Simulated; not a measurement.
## Energy landscape near a ScF$_{3}$ structure

Computed with DFT PBE, scalar-relativistic, plane waves, PAW.

Plane waves to 420 eV, a k mesh through Γ of 9×9×9 on the computed 4-atom cell and Gaussian smearing (0.02 eV); no spin polarisation.

Reference cell:

```
CELL_PARAMETERS angstrom
2.83342 1.63587 2.33926
-2.83342 1.63587 2.33926
0.00000 -3.27175 2.33926
ATOMIC_POSITIONS crystal
Sc 0.00000 0.00000 0.00000
F 0.50000 0.27500 0.72500
F 0.72500 0.50000 0.27500
F 0.27500 0.72500 0.50000
```

Each variant moves atoms of this cell by the vectors given, if any (Å), and then applies a symmetric strain (tensor components, Cartesian axes). The reference cell isn't relaxed at this level. Energies are per atom at zero smearing, counted from the lowest variant. Pressure is positive in compression.

1. no strain; moves: F3 (0.000, 0.150, 0.000)
2. strain (xx yy zz yz xz xy, %) -5.14 -5.14 0.86 0.00 0.00 0.00; moves: Sc1 (0.000, 0.000, 0.002); F2 (-0.021, 0.028, -0.001); F3 (-0.014, -0.032, -0.001); F4 (0.034, 0.004, -0.001)
3. strain (xx yy zz yz xz xy, %) 4.10 4.10 -1.90 0.00 0.00 0.00; moves: F2 (0.144, -0.250, 0.000); F3 (0.144, 0.250, 0.000); F4 (-0.289, 0.000, 0.000)
4. strain (xx yy zz yz xz xy, %) -2.39 -2.39 6.61 0.00 0.00 0.00; moves: F2 (0.017, -0.030, 0.000); F3 (0.017, 0.030, 0.000); F4 (-0.035, 0.000, 0.000)
5. strain (xx yy zz yz xz xy, %) 9.50 1.87 0.12 -1.33 -6.00 0.59; moves: Sc1 (-0.027, -0.005, 0.051); F2 (0.124, 0.045, -0.135); F3 (0.022, 0.105, 0.020); F4 (-0.120, -0.144, 0.065)
6. strain (xx yy zz yz xz xy, %) 0.42 0.42 -5.58 0.00 0.00 0.00; moves: F2 (0.017, -0.030, 0.000); F3 (0.017, 0.030, 0.000); F4 (-0.035, 0.000, 0.000)

```tsv
result	ΔE (meV/atom)	P (GPa)	largest force (eV/Å)	gap on mesh (eV)
A	317.4	-16.22	3.45	1.76
B	500.1	-18.38	3.21	1.36
C	297.3	-17.29	3.89	1.92
D	0.0	-17.55	2.18	1.80
E	261.7	-17.20	4.29	2.28
F	366.9	-11.42	5.96	2.27
```

(1) Which variant gave which result?

An odd mesh misses points on the zone edge, so a gap read on it can be too wide.

Answers

(1) A is 6, B is 5, C is 1, D is 3, E is 4, F is 2.

Cost: 6 timed runs behind this (PBE single point; inputs of 4 atoms) needed 9.4 to 50 s of wall time each (median 12 s), on one thread (processor not recorded). Launch command: `dft run input.yaml --threads 1 --pin off --max-ram 1331MiB --backend cpu --events-out ev --progress --plain --runs-dir out`. The program was a development build.
